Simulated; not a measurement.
hypothetical Co (simple cubic)

```xyz
1
Lattice="2.3407 0.0000 0.0000 0.0000 2.3407 0.0000 0.0000 0.0000 2.3407" Properties=species:S:1:pos:R:3 pbc="T T T"
Co     0.0000     0.0000     0.0000
```

The slice is a {100} plane (indices of the conventional cell) through the point (0.000, 0.000, 0.000) (fractional), spanned by u = [100] and v = [010] in vectors of this cell: u (2.34 Å) and v (2.34 Å, at 90° to u). It covers one period; positions are fractions (u, v).

The numbers are results of PBE (plane waves to 420 eV, PAW, scalar-relativistic), not measurements. k mesh 20×20×20. Inside the PAW spheres the values are not all-electron values, and peaks at nuclei hang on which shells count as valence. Co was placed on the given prototype; in this space group it isn't among the measured cells at hand, so it is a hypothetical phase, unless it forms under other conditions; the measured ambient cells at hand have space group No. 194 or 225. Co was relaxed with its symmetry unable to fall. Relaxed Co ends ferromagnetic. The magnetic order is the one the run started from; other orders were not tried.

Question: What is the valence density on the shortest Co–Co line in this plane (2.34 Å), at its midpoint?

Answer: 0.41 e/Å³.

Question: What is the ELF at the midpoint of the shortest Co–Co line in this plane (2.34 Å)?

Answer: 0.24.

Question: Sketch the electrostatic potential energy of an electron, from the cell's mean on this plane as a map.

Answer: 
```
|xxxxxxxxxxxx01210xxxxxxxxxxx|
|xxxxxxxxxxxx02220xxxxxxxxxxx|
|xxxxxxxxxxxx02320xxxxxxxxxxx|
|xxxxxxxxxxxx13331xxxxxxxxxxx|
|xxxxxxxxxxx0344430xxxxxxxxxx|
|xxxxxxxxxxx2455542xxxxxxxxxx|
|xxxxxxxxxx135666531xxxxxxxxx|
|xxxxxxxxx03566766530xxxxxxxx|
|xxxxxxxx0356778776530xxxxxxx|
|xxxxxxx135678888876531xxxxxx|
|xxxxx0235678899988765320xxxx|
|0000134567889999988765431000|
|1122345667899999998766543221|
|2223345678899999998876543322|
|1122345667899999998766543221|
|0000134567889999988765431000|
|xxxxx0235678899988765320xxxx|
|xxxxxxx135678888876531xxxxxx|
|xxxxxxxx0356778776530xxxxxxx|
|xxxxxxxxx03566766530xxxxxxxx|
|xxxxxxxxxx135666531xxxxxxxxx|
|xxxxxxxxxxx2455542xxxxxxxxxx|
|xxxxxxxxxxx0344430xxxxxxxxxx|
|xxxxxxxxxxxx13331xxxxxxxxxxx|
|xxxxxxxxxxxx02320xxxxxxxxxxx|
|xxxxxxxxxxxx02220xxxxxxxxxxx|
|xxxxxxxxxxxx01210xxxxxxxxxxx|
|xxxxxxxxxxxx01210xxxxxxxxxxx|
```
Scale: ten equal steps from 3.00 (start of '0') to 11.11 (end of '9'), in the order '0123456789'. Values: electrostatic potential energy of an electron, from the cell's mean, in eV. The map has 28 points along u (one character each, u = 0 at the left) and 28 along v (v = 0 in the bottom row). Points within 1 Å of a nucleus are blanked (x), as the pseudised field means little there. Values under 3 eV are set to 3. The zero, the cell's mean, hangs on the PAW cores.
